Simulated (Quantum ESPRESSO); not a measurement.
```xyz
12
Lattice="4.1411 -2.4845 0.0000 4.1411 2.4845 0.0000 -2.4468 0.0000 5.5619" Properties=species:S:1:pos:R:3 pbc="T T T"
Li     3.7187    -0.2655     4.6575
Li     2.1167     0.2655     0.9044
Li     0.8933    -0.2655     3.6854
Li     4.9421     0.2655     1.8765
C      3.5294    -2.1556     1.3905
C      2.3060     2.1556     4.1714
O      3.5294    -0.8786     1.3905
O      2.3060     0.8786     4.1714
O      0.4523    -0.3227     1.7478
O      5.3831     0.3227     3.8141
O      6.6065    -0.3227     1.0332
O     -0.7711     0.3227     4.5287
```
The geometry is a computed Materials Project entry, not a measured one. It is Li2CO3 in C2/c; whether this form has been observed was not checked. Stability against distortions was not tested.

A lattice sum over point charges, one formal value an element (Li +1, C +4, O -2), with no Sternheimer factor, costs far less than a self-consistent run. Taken along the main axis of each site's self-consistent tensor, it gives:

```json
[
 {"site": "C (atoms 5, 6)", "V along that axis, point charges (a.u.)": "0.410"}
]
```

Problem. How do the values of the PAW reconstruction of the field gradient on a scalar-relativistic PBE ground state (a modified build of Quantum ESPRESSO, JTH datasets) compare?

Solution. 
```
site  Vzz, PAW (a.u.)  PAW over point charges
----  ---------------  ----------------------
C               0.374                     0.9
```
  Cores are frozen. Against all-electron runs on small test molecules, this scheme's |Vzz| missed by +9 % on C, −2 to +6 % on O. Where η passes 0.9 the sign of Vzz means little.
